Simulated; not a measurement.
CdHg₃Te₄ in space group P-43m (No. 215; Cd on 1a, Hg on 3c, Te on 4e) at seven volumes, plane-wave PAW LDA, atoms relaxed in a fixed cubic cell at each. One row is withheld.

| V (Å³/atom) | P (GPa) |
|---|---|
| 30.218 | 5.62 |
| 31.214 | ? |
| 32.210 | 1.55 |
| 33.206 | 0.00 |
| 34.202 | -1.29 |
| 35.199 | -2.37 |
| 36.195 | -3.26 |

Q: Fit the shown pressures and predict the withheld one.

A: Third-order Birch–Murnaghan: P = (3/2)B₀(x^(7/2) − x^(5/2))[1 + (3/4)(B′ − 4)(x − 1)] with x = (V₀/V)^(2/3). Least squares on the six rows gives V₀ = 33.207 Å³/atom, B₀ = 47.00 GPa, B′ = 5.02. At V = 31.214, x = 1.0421 and P = 3.40 GPa. The run itself gave 3.40 GPa.

The first step of the workflow began from a Materials Project structure, measured or hypothetical; the Crystallography Open Database copy checked does not list it. With Cd and Hg taken as one species the cell has the higher symmetry F-43m, so it may be an ordered model of a mixed-site phase. Its standing as an ambient phase is unchecked. The LDA relaxation kept the symmetry of its start; whether a distortion lowers the energy is not shown. Scalar-relativistic: spin–orbit coupling is off unless named, which matters more the heavier the elements.

Potentials: the later of the program's two PAW sets.
